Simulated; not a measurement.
Problem. Na2Te (anti-fluorite, space group No. 225) is relaxed with plane-wave PAW PBE. What lattice parameters of the conventional cell result?

Solution. a = 7.331 Å.

Problem. Is it a metal or does it have a gap at this level?

Solution. A gap of 2.03 eV, direct.

Space group Fm-3m (anti-fluorite). The first step of the workflow began from a Materials Project structure, measured or hypothetical; the Crystallography Open Database files this formula in space group No. 225, but the cells were not matched. Whether it is the stable phase at ambient conditions was not checked. Symmetry was held in the PBE relaxation; whether a distortion lowers the energy is not shown. Scalar-relativistic: spin–orbit coupling is off unless named, which matters more the heavier the elements.

Potentials: the later of the program's two PAW sets.
